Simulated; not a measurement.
A starting guess for InMo₃C:

```
CELL_PARAMETERS angstrom
      4.16360     0.00000     0.00000
      0.00000     4.16360     0.00000
      0.00000     0.00000     4.16360
ATOMIC_POSITIONS crystal
  In 0.00000 0.00000 0.00000
  Mo 0.00000 0.50000 0.50000
  Mo 0.50000 0.00000 0.50000
  Mo 0.50000 0.50000 0.00000
  C  0.50000 0.50000 0.50000
```

Question: What pressure does plane-wave PAW r²SCAN find here?

Answer: 6.1 GPa.

Question: Cell and atoms are relaxed under the start's symmetry. What changes?

Answer: The volume grows by 2.5 % and the energy changes by -7 meV/atom; space group Pm-3m. Structure at the end of this first relaxation, on a coarse k-mesh:
```
CELL_PARAMETERS angstrom
      4.19791     0.00000     0.00000
      0.00000     4.19791     0.00000
      0.00000     0.00000     4.19791
ATOMIC_POSITIONS crystal
  In 0.00000 0.00000 0.00000
  Mo 0.00000 0.50000 0.50000
  Mo 0.50000 0.00000 0.50000
  Mo 0.50000 0.50000 0.00000
  C  0.50000 0.50000 0.50000
```

The start of the workflow was typed in or built on a structure type; neither database checked (COD, Materials Project) lists it. Its standing as an ambient phase is unchecked. Symmetry was held in the r²SCAN relaxation; its stability against distortions is not shown here. The run is not spin-polarised. Its formation energy is positive at this level, so the cell may be metastable or incomplete.

Potentials: the later of the program's two PAW sets.
